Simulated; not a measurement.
How far is this Cs2K3 from the hull?

The calculation used an electronic-structure code, DFT PBE, scalar-relativistic, plane waves, PAW. All cells share a 420 eV cutoff and Γ-centred k meshes spaced at most about 0.3 Å⁻¹ (about 0.25 or finer for metals, 2π included). No spin polarisation.

Formation energies are uncorrected and refer to the elements' standard structures at the same level.

These are static total energies at zero pressure.

The competitors are the elements and 3 reference phases of this chemical system (from databases or known types: Cs3K, CsK2, CsK3), relaxed at the same level; other known phases may be missing.

The candidate was reached from: random cell.

```
K Cs
1.0
     8.27788    0.00000    0.00000
     0.00000    8.27788    0.00000
     0.00000    0.00000    8.27788
K Cs
3 2
Cartesian
  4.1389 0.0000 0.0000
  0.0000 4.1389 0.0000
  0.0000 0.0000 4.1389
  0.0000 0.0000 0.0000
  4.1389 4.1389 4.1389
```

The lowest competing mixture at this composition:

```tsv
phase	space group	source	share of atoms	ΔE_f (eV/atom)
Cs	-	element	0.1000	-0.0025
CsK2	P6_3/mmc (No. 194)	COD	0.9000	-0.005
```

The lowest database cell of Cs (-0.0025) lies slightly below the reference, hence the non-zero entry.

Question: What are the hull's energy here, the candidate's formation energy and its margin?

Answer: The hull lies at -0.005 eV/atom, the weighted sum of the last column. The candidate has 0.214 eV/atom, which is 0.22 eV/atom above it. The candidate matches no cell in the subsets of the Crystallography Open Database and the Materials Project at hand. The margin is far too high for a likely synthesis.
